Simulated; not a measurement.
Input file for the unnamed code:

Unnamed-code input:
```yaml
crystal:
  lattice:
    - [3.8810123372, 0.0, 0.0]
    - [-1.9405061686, 3.3610552764, 0.0]
    - [0.0, 0.0, 6.1772695686]
  atoms:
    - { symbol: Li, position: [0.6666666667, 0.3333333333, 0.8786513102] }
    - { symbol: Li, position: [0.3333333333, 0.6666666667, 0.3786513102] }
    - { symbol: Cl, position: [0.6666666667, 0.3333333333, 0.4963486898] }
    - { symbol: Cl, position: [0.3333333333, 0.6666666667, 0.9963486898] }
kpoints:
  mp_grid: { grid: [8, 8, 5] }
basis: { xc_grid: 2 }
hamiltonian:
  xc: pbesol
  pseudopotentials: { kind: paw }
scf:
  occupations: { method: gaussian, width: 0.01 }
relax:
  f_tol: 0.002
  max_steps: 60
  cell: { stress_tol: 0.008 }
output: { eigenvalues: true }
```

Output (shortened):

```
Relaxation: its limit of steps is 60 (relax.max_steps)
Pseudopotentials: kind: paw
Pseudopotential: Li, paw, valence charge 3
Pseudopotential: Cl, paw, valence charge 7
Functional definition: PBEsol
Crystal: 4 atoms, lattice volume = 80.578 Å³
Basis set: ecut = 420 eV, 1581 PW (Γ), exchange–correlation on 54×54×90 points (8 copies of the dense FFT grid, shifted against one another)
Bands: 14, of which v1, the nominal top of the filled ones, is band 10 counted from 1 (9 counted from 0)
Symmetry: 12 space group operations
Space group: P63mc (ITA 186), of the structure as read, at distance tolerance 4.3e-5 Å
k-points: 30 of 320 (time reversal used)
PAW frozen core: Cl, regenerated for the run's functional, and the local potential with it
Initial wavefunctions: pseudopotential atomic-orbital guess
Eigensolver: davidson
Functional: x = pbesol(κ = 0.804, μ = 0.12345679012345678), c = pbesol(β = 0.046)
SCF iter   1: F=—  HF=-2534.908254 eV  |F-HF|=—  |Δ(HF+E_count)|=         —  Δρ=3.11e-3  dr2=1.06e-2  ethr=1.77e-3  ⟨swp⟩=6.4  Hψ=2347  notcnv=0
all-band conjugate gradients solve this SCF's bands
preconditioner: auto → Resta (q_TF=auto, 2.163 Å⁻¹)
SCF iter   2: F=—  HF=-2534.904356 eV  |F-HF|=—  |Δ(HF+E_count)|=   3.90e-3  Δρ=1.27e-3  dr2=1.66e-3  ethr=5.30e-5  ⟨swp⟩=3.0  Hψ=1012  notcnv=0
SCF iter   3: F=—  HF=-2534.903992 eV  |F-HF|=—  |Δ(HF+E_count)|=   3.64e-4  Δρ=3.12e-4  dr2=6.51e-5  ethr=8.30e-6  ⟨swp⟩=2.0  Hψ=838  notcnv=0
SCF iter   4: F=—  HF=-2534.904053 eV  |F-HF|=—  |Δ(HF+E_count)|=   6.09e-5  Δρ=5.73e-5  dr2=4.65e-6  ethr=3.25e-7  ⟨swp⟩=2.0  Hψ=710  notcnv=0
SCF iter   5: F=—  HF=-2534.904058 eV  |F-HF|=—  |Δ(HF+E_count)|=   5.43e-6  Δρ=1.84e-5  dr2=3.01e-7  ethr=2.32e-8  ⟨swp⟩=2.0  Hψ=660  notcnv=0
SCF iter   6: F=-2534.904059 eV  HF=-2534.904058 eV  |F-HF|=5.27e-8  |Δ(HF+E_count)|=   4.59e-7  Δρ=3.57e-6  dr2=1.51e-8  ethr=5.00e-10  ⟨swp⟩=5.3  Hψ=1944  notcnv=0
SCF 1 converged in 6 iterations: F = -2534.904059 eV  dr2 = 1.51e-8
relax step   1: F+E_penalty+E_count = -2534.90405854 eV  Δ(F+E_penalty+E_count) = +0.000e0 eV  max|allowed force component| = 1.972e-3 eV/Å  Δτ_max = 0.0000 Å  P = +0.012 GPa  Ω = 80.578 Å³  (6 SCF iters, dr2 threshold 1.00e-7 eV, accepted)
density extrapolation: transplant  |δρ|_rms = 2.604e-2 e/Å³  SAD shift = 5.190e-4 e/Å³
Crystal: 4 atoms, lattice volume = 80.594 Å³
Initial density: handed on by an earlier stage of this run
Initial wavefunctions: those handed on with the density
iter 1 solved again at ethr=2.48e-9 eV; its pass at ethr=3.10e-3 eV (dr2=4.95e-7 eV) is discarded
SCF iter   1: F=—  HF=-2534.904073 eV  |F-HF|=—  |Δ(HF+E_count)|=         —  Δρ=2.81e-5  dr2=3.04e-7  ethr=2.48e-9  ⟨swp⟩=2.0  Hψ=2697  notcnv=0
preconditioner: auto → Resta (q_TF=auto, 2.163 Å⁻¹)
SCF iter   2: F=—  HF=-2534.904063 eV  |F-HF|=—  |Δ(HF+E_count)|=   9.67e-6  Δρ=1.51e-5  dr2=1.03e-7  ethr=1.52e-9  ⟨swp⟩=2.0  Hψ=673  notcnv=0
SCF iter   3: F=—  HF=-2534.904063 eV  |F-HF|=—  |Δ(HF+E_count)|=   9.52e-8  Δρ=1.40e-6  dr2=1.80e-9  ethr=5.15e-10  ⟨swp⟩=2.6  Hψ=678  notcnv=0
SCF iter   4: F=-2534.904063 eV  HF=-2534.904063 eV  |F-HF|=4.55e-10  |Δ(HF+E_count)|=   4.91e-9  Δρ=3.62e-7  dr2=1.82e-10  ethr=3.03e-12  ⟨swp⟩=4.0  Hψ=1354  notcnv=0
SCF 2 converged in 4 iterations: F = -2534.904063 eV  dr2 = 1.82e-10
relax step   2: F+E_penalty+E_count = -2534.90406299 eV  Δ(F+E_penalty+E_count) = -4.453e-6 eV  max|allowed force component| = 1.544e-3 eV/Å  Δτ_max = 0.0004 Å  P = +0.007 GPa  Ω = 80.594 Å³  energy of the carried Pulay correction = -2.489e-7 eV  (4 SCF iters, dr2 threshold 6.05e-10 eV, accepted)
density extrapolation: transplant  |δρ|_rms = 2.604e-2 e/Å³  SAD shift = 1.758e-3 e/Å³
Crystal: 4 atoms, lattice volume = 80.621 Å³
iter 1 solved again at ethr=2.45e-8 eV; its pass at ethr=3.10e-3 eV (dr2=4.89e-6 eV) is discarded
SCF iter   1: F=—  HF=-2534.904079 eV  |F-HF|=—  |Δ(HF+E_count)|=         —  Δρ=9.16e-5  dr2=2.68e-6  ethr=2.45e-8  ⟨swp⟩=2.0  Hψ=2753  notcnv=0
preconditioner: auto → Resta (q_TF=auto, 2.163 Å⁻¹)
SCF iter   2: F=—  HF=-2534.904069 eV  |F-HF|=—  |Δ(HF+E_count)|=   1.08e-5  Δρ=4.87e-5  dr2=8.16e-7  ethr=1.34e-8  ⟨swp⟩=1.0  Hψ=420  notcnv=0
SCF iter   3: F=—  HF=-2534.904069 eV  |F-HF|=—  |Δ(HF+E_count)|=   3.11e-7  Δρ=3.88e-6  dr2=1.01e-8  ethr=4.08e-9  ⟨swp⟩=2.5  Hψ=729  notcnv=0
SCF iter   4: F=—  HF=-2534.904069 eV  |F-HF|=—  |Δ(HF+E_count)|=   5.31e-9  Δρ=1.36e-6  dr2=1.20e-9  ethr=5.03e-11  ⟨swp⟩=2.4  Hψ=653  notcnv=0
SCF iter   5: F=-2534.904069 eV  HF=-2534.904069 eV  |F-HF|=4.55e-11  |Δ(HF+E_count)|=   2.74e-9  Δρ=3.87e-7  dr2=1.08e-10  ethr=1.16e-12  ⟨swp⟩=4.1  Hψ=1382  notcnv=0
SCF 3 converged in 5 iterations: F = -2534.904069 eV  dr2 = 1.08e-10
relax step   3: F+E_penalty+E_count = -2534.90406893 eV  Δ(F+E_penalty+E_count) = -5.937e-6 eV  max|allowed force component| = 2.668e-5 eV/Å  Δτ_max = 0.0012 Å  P = -0.003 GPa  Ω = 80.621 Å³  energy of the carried Pulay correction = -6.951e-7 eV  (5 SCF iters, dr2 threshold 2.32e-10 eV, accepted)
Crystal: 4 atoms, lattice volume = 80.621 Å³
Initial wavefunctions: pseudopotential atomic-orbital guess (no wavefunctions were taken with the density)
iter 1 solved again at ethr=9.24e-7 eV; its pass at ethr=3.10e-3 eV (dr2=1.85e-4 eV) is discarded
SCF iter   1: F=—  HF=-2534.904083 eV  |F-HF|=—  |Δ(HF+E_count)|=         —  Δρ=1.37e-6  dr2=1.34e-9  ethr=9.24e-7  ⟨swp⟩=3.3  Hψ=3498  notcnv=0
preconditioner: auto → Resta (q_TF=auto, 2.163 Å⁻¹)
SCF iter   2: F=—  HF=-2534.904070 eV  |F-HF|=—  |Δ(HF+E_count)|=   1.28e-5  Δρ=7.70e-7  dr2=3.75e-10  ethr=6.72e-12  ⟨swp⟩=3.1  Hψ=947  notcnv=0
SCF iter   3: F=—  HF=-2534.904070 eV  |F-HF|=—  |Δ(HF+E_count)|=  2.36e-11  Δρ=4.76e-7  dr2=1.19e-10  ethr=1.87e-12  ⟨swp⟩=2.0  Hψ=594  notcnv=0
SCF iter   4: F=—  HF=-2534.904070 eV  |F-HF|=—  |Δ(HF+E_count)|=  9.46e-11  Δρ=7.39e-8  dr2=5.54e-12  ethr=1.00e-12  ⟨swp⟩=2.0  Hψ=598  notcnv=0
SCF iter   5: F=—  HF=-2534.904070 eV  |F-HF|=—  |Δ(HF+E_count)|=  1.82e-12  Δρ=4.18e-8  dr2=1.27e-12  ethr=1.00e-12  ⟨swp⟩=5.0  Hψ=1480  notcnv=0
SCF iter   6: F=-2534.904070 eV  HF=-2534.904070 eV  |F-HF|=0.00e0  |Δ(HF+E_count)|=  9.09e-13  Δρ=2.00e-8  dr2=2.56e-13  ethr=1.00e-12  ⟨swp⟩=4.0  Hψ=1380  notcnv=0
SCF 4 converged in 6 iterations: F = -2534.904070 eV  dr2 = 2.56e-13
relax step   4: F+E_penalty+E_count = -2534.90406990 eV  Δ(F+E_penalty+E_count) = -9.764e-7 eV  max|allowed force component| = 2.684e-5 eV/Å  Δτ_max = 0.0000 Å  P = -0.003 GPa  Ω = 80.621 Å³  stress off target by 4.39e-3 GPa  SCF on the basis re-selected at this cell (its energy is not comparable with the rows above)  (6 SCF iters)
basis re-selected at this cell: Δ(F+E_penalty+E_count) = -9.764e-7 eV, ΔP = +0.000 GPa vs the last step
the relaxation is at rest under the 12 symmetry operations that the run kept from its start: a minimum is not shown …
SCF converged after 6 iterations
Stability not checked (too_few_readings)
Free energy (F): -2534.904070 eV
Harris-Foulkes:  -2534.904070 eV  (|F-HF|=0.00e0)
Internal energy: -2534.904070 eV  (E = F + TS)
E sigma→0 (E₀):  -2534.904070 eV
Fermi energy:    2.823331 eV
--- Per-component energies (eV) ---
  E_band       = -233.120776
  E_kinetic    = 366.842814
  E_local      = -787.982130  (includes V_loc(G=0)·N_el)
  E_nonlocal   = -8.217470
  E_hartree    = 242.947409
  E_xc         = -233.924853
  E_vxc        = -271.259424  (∫ρ·V_xc dr)
  E_paw        = -1323.160163  (= ΣΔE_a)
  E_vpaw       = -18.399595  (= ΣTr[D̂ρ^β])
  E_aug_tail   = 0.000203  (compensation charges beyond the density's cutoff)
  E_ewald      = -791.566744
  E_core_change = 0.156864  (= ΣΔE_core)
  E_smearing   =  0.000000  (= −TS)
  E_closure    =  0.000000  (closes the sum)
  Σ components = -2534.904070   (vs F -2534.904070, Δ=0.00e0)
  [band-id]    e_kinetic+e_local+e_nonlocal+2·e_hartree+e_vxc+e_vpaw+e_augmentation_tail = -233.120784   (vs E_band -233.120776, Δ=-7.70e-6)
--- Forces (eV/Å), atoms counted from 1 ---
  atom   1  Li     0.00000000     0.00000000     0.00002578
  atom   2  Li     0.00000000     0.00000000     0.00002578
  atom   3  Cl     0.00000000     0.00000000    -0.00002790
  atom   4  Cl     0.00000000     0.00000000    -0.00002790
  max |Σ_I F_I| component: 4.23e-6 eV/Å
--- Stress (GPa, compression-positive) ---
       -0.002496       0.000000       0.000000
        0.000000      -0.002496       0.000000
        0.000000       0.000000      -0.004392
  P = ⅓ Tr σ = -0.0031 GPa (-0.031 kbar)
  The stress holds the Pulay correction. Without it, at fixed plane waves, as pw.x and ABINIT print it: P = -0.0056 GPa
  The stress includes an estimate of the error left by incomplete SCF convergence (largest component 0.0000 GPa).
--- Band table (eV; the first three rows and the last of 30) ---
  k-point 0: bands = ["-42.3324", "-42.3304", "-12.9285", "-12.5795", "-2.3257", "-0.5641", "-0.5641", "-0.2069", "-0.2069", "-0.0968", "5.7435", "7.9840", "9.6634", "9.6634"]
  k-point 1: bands = ["-42.3322", "-42.3306", "-12.8977", "-12.6157", "-2.1483", "-0.5313", "-0.5313", "-0.3661", "-0.2423", "-0.2423", "6.0339", "7.8536", "9.6613", "9.6613"]
  k-point 2: bands = ["-42.3317", "-42.3311", "-12.8147", "-12.7072", "-1.6599", "-0.9907", "-0.4441", "-0.4441", "-0.3338", "-0.3338", "6.7145", "7.4179", "9.7542", "9.7542"]
  k-point 29: bands = ["-42.3302", "-42.3302", "-12.5593", "-12.5450", "-1.9162", "-1.7889", "-1.5475", "-1.3550", "-0.6224", "-0.5451", "7.9159", "8.2336", "8.8789", "9.1761"]
  band table: 14 of 14 bands, residual norms ≤ 1.0e-3 eV
--- Relaxed structure (3 steps of the walk, 3 accepted, 1 SCFs on fresh bases) ---
  F+E_penalty+E_count = -2534.90406990 eV   max|allowed force component| = 2.684e-5 eV/Å   (the final SCF, on the basis selected at the relaxed cell)
to start a new deck from the relaxed geometry:
  cell:  # Å, volume = 80.6214 Å³
    - [3.8837288862408523, 0.0, 0.0]
    - [-1.9418644431204262, 3.363407876896022, 0.0]
    - [0.0, 0.0, 6.171940554565151]
  atoms:
    - { symbol: Li, position: [0.6666666666666665, 0.3333333333333332, 0.8789123753258831] }
    - { symbol: Li, position: [0.3333333333333332, 0.6666666666666664, 0.37891237532588296] }
    - { symbol: Cl, position: [0.6666666666666665, 0.3333333333333332, 0.496087624674117] }
    - { symbol: Cl, position: [0.3333333333333332, 0.6666666666666664, 0.9960876246741168] }
```

Cost: around 16 core-seconds (rough) on shared cores.

Space group P6_3mc (wurtzite). The workflow started from a Materials Project entry (that database holds measured and hypothetical structures alike); the Crystallography Open Database copy checked does not list it. It is not the phase usual at ambient conditions (space group No. 225). Symmetry was held in the PBEsol relaxation; its stability against distortions is not shown here.

Potentials: the later of the program's two PAW sets.

The unnamed code is a plane-wave DFT program.
